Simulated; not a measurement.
Bi$_{2}$Se$_{3}$:
Space group R-3m, hexagonal axes (No. 166); a = 4.1446 Å, b = 4.1446 Å, c = 28.4327 Å, α = 90.00°, β = 90.00°, γ = 120.00°

```json
[
 {"atom": "Bi", "site": "6c", "symmetry": "3m", "x": "0.0000", "y": "0.0000", "z": "0.4009"},
 {"atom": "Se", "site": "3a", "symmetry": "-3m", "x": "0.0000", "y": "0.0000", "z": "0.0000"},
 {"atom": "Se", "site": "6c", "symmetry": "3m", "x": "0.0000", "y": "0.0000", "z": "0.2105"}
]
```
(The calculation used a cell of 5 atoms; values per cell refer to that cell.)

Relaxed at zero pressure with DFT-PBE+D3(BJ) with PAW potentials.

Problem. The volume is raised by 6 % and shape and atoms relax at that volume. What pressure results, and how do the axes share the change?

Solution. -1.5 GPa; a 0.8 %, b 0.8 %, c 4.3 %; the energy rises by 9 meV/atom.

Problem. The gap sampled on the k-mesh is 0.16 eV before. And after?

Solution. 0.40 eV.

Problem. Give the new structure.

Solution. 
Space group R-3m, hexagonal axes (No. 166); a = b = 4.178 Å, c = 29.658 Å, α = β = 90.00°, γ = 120.00°

| atom | site | symmetry | x | y | z |
|---|---|---|---|---|---|
| Bi | 6c | 3m | 0.0000 | 0.0000 | 0.3986 |
| Se | 3a | -3m | 0.0000 | 0.0000 | 0.0000 |
| Se | 6c | 3m | 0.0000 | 0.0000 | 0.2152 |

The phase is kept; no other phase was compared at this pressure.

The PBE+D3(BJ) relaxation kept the symmetry of its start. Scalar-relativistic: spin–orbit coupling is off unless named, which matters more the heavier the elements.

Potentials: the earlier of the program's two PAW sets.
